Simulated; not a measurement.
**Hg₃H₂Br and its competing phases**

Method: DFT PBE, scalar-relativistic, plane waves, PAW. All cells share a 420 eV cutoff and Γ-centred k meshes spaced at most about 0.3 Å⁻¹ (about 0.25 or finer for metals, 2π included). No spin polarisation.

Energies over the elements count from the elements' standard structures at the same level (H₂ as a molecule), with no fitted energy shifts. The references include crystalline Br and crystalline Hg.

Temperature and zero-point effects are left out. No dispersion correction is applied, so the spacing and binding between layers, chains or molecules are poorly described (Hg3H2Br P-6m2, HgBr I4/mmm). These runs have no spin–orbit coupling, which can matter for Hg. The reference form of Br is held partly by dispersion forces, which this level lacks. With hydrogen, zero-point motion can shift formation energies by some tens of meV/atom.

The competitors are the elements and 3 reference phases of this chemical system (from databases or known types: HBr, HgBr, HgBr2), relaxed at the same level; other known phases may be missing.

The candidate was reached from: ordered mixture on the anion sites of tungsten carbide.

```yaml
crystal:
  lattice:
    - [3.50034, 0.00000, 0.00000]
    - [-1.75017, 3.03139, 0.00000]
    - [0.00000, 0.00000, 11.75105]
  atoms:
    - { symbol: Hg, position: [0.66667, 0.33333, 0.77789] }
    - { symbol: Hg, position: [0.66667, 0.33333, 0.22211] }
    - { symbol: Hg, position: [0.66667, 0.33333, 0.50000] }
    - { symbol: H, position: [0.00000, 0.00000, 0.25209] }
    - { symbol: H, position: [0.00000, 0.00000, 0.74791] }
    - { symbol: Br, position: [0.00000, 0.00000, 0.00000] }
```

The lowest competing mixture at this composition:

```
 phase       space group             source  share of atoms  ΔE_f (eV/atom)
    Hg                 -            element          0.3333         -0.0188
H₂ gas                 -            element          0.3333           0.000
  HgBr  I4/mmm (No. 139)  Materials Project          0.3333          -0.439
```

The lowest database cell of Hg (-0.0188) lies slightly below the reference, hence the non-zero entry.

Task: What are the hull's energy here, the candidate's formation energy and its margin?

Result: The hull lies at -0.153 eV/atom, the weighted sum of the last column. The candidate has 0.300 eV/atom, which is 0.45 eV/atom above it. The candidate matches no cell in the subsets of the Crystallography Open Database and the Materials Project at hand. Such a cell could exist only far from equilibrium.
